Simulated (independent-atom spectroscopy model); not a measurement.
**X-ray reflectivity of CuO / SiC**

Model calculation of the specular X-ray reflectivity by Parratt recursion with Névot-Croce roughness and Henke factors; no beam divergence or background; θ is the grazing angle of incidence, not 2θ. Photon energy 6930.3 eV; layers from the top.

```
layer  density (g/cm³)  thickness (nm)  roughness of its top (nm)
  CuO             5.97            2.59                       0.75
  SiC             3.21       substrate                       0.86
```

(θ (°), log₁₀ R): (0.100, -0.01), (0.150, -0.01), (0.200, -0.02), (0.250, -0.03), (0.300, -0.09), (0.350, -0.75), (0.400, -1.06), (0.450, -1.29), (0.500, -1.48), (0.550, -1.64), (0.600, -1.79), (0.650, -1.93), (0.700, -2.07), (0.750, -2.20), (0.800, -2.33), (0.850, -2.45), (0.900, -2.58), (0.950, -2.71), (1.000, -2.83), (1.050, -2.96), (1.100, -3.10), (1.150, -3.23), (1.200, -3.37), (1.250, -3.50), (1.300, -3.65), (1.350, -3.79), (1.400, -3.94), (1.450, -4.09), (1.500, -4.24), (1.550, -4.40), (1.600, -4.55), (1.650, -4.71), (1.700, -4.87), (1.750, -5.03), (1.800, -5.18), (1.850, -5.32), (1.900, -5.46), (1.950, -5.59), (2.000, -5.70), (2.050, -5.81)

The reflectivity stays below one half from 0.35° on. Away from its ends the grid shows no minima deeper than 0.02 in log₁₀ R, and log₁₀ R is -5.8 at 2.05°.
